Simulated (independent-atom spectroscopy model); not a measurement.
Calculated thin-foil intensities (RBEB ionisation, xraylib yields and rates) for an ideal detector. Only a fixed set of main lines is modelled (Kα, Kβ; from Sc Lℓ, Lη, Lα, Lβ1-4,6,15, Lγ1-3; from Gd Mα and Mβ, which are rough), and Siegbahn partners within 80 eV are merged at their weighted mean. Lines under 0.5 % are left out. Conditions: 60 keV beam, spectrum up to 20 keV.

Q: Which composition gives this spectrum?

```csv
energy (keV),relative intensity
0.500,8.6
0.510,2.5
0.572,53.9
0.581,16.9
0.615,8.0
0.628,2.1
0.652,3.8
0.705,75.0
0.718,21.4
0.792,4.2
1.902,3.8
1.996,1.1
2.166,100.0
2.257,35.8
2.312,0.64
2.329,8.1
2.367,2.4
2.462,0.88
2.664,1.2
5.412,84.1
5.947,10.8
6.400,79.0
7.058,10.6
16.521,9.4
16.615,17.9
18.617,4.5
18.952,0.67
```

In this model the signal per atom, relative to the largest, is 0.841 for the peak at 5.412, 0.790 for the peak at 6.400, 1.00 for the peak at 2.166.

A. Nb₂Cr₂Fe
B. Nb₂Cr₃Fe
C. NbCrFe
D. Nb₂CrFe

A: C. Assignments: 0.500 Cr Lℓ, 0.510 Cr Lη, 0.572 Cr Lα1,2, 0.581 Cr Lβ1, 0.615 Fe Lℓ, 0.628 Fe Lη, 0.652 Cr Lβ3,4, 0.705 Fe Lα1,2, 0.718 Fe Lβ1, 0.792 Fe Lβ3,4, 1.902 Nb Lℓ, 1.996 Nb Lη, 2.166 Nb Lα1,2, 2.257 Nb Lβ1, 2.312 Nb Lβ6, 2.329 Nb Lβ3,4, 2.367 Nb Lβ2,15, 2.462 Nb Lγ1, 2.664 Nb Lγ2,3, 5.412 Cr Kα1,2, 5.947 Cr Kβ1,3, 6.400 Fe Kα1,2, 7.058 Fe Kβ1,3, 16.521 Nb Kα2, 16.615 Nb Kα1, 18.617 Nb Kβ1,3, 18.952 Nb Kβ2. Intensity over signal per atom gives Cr 84.1/0.841 ≈ 100, Fe 79.0/0.790 ≈ 100, Nb 100.0/1.00 ≈ 100, in the ratio 1 : 1 : 1.
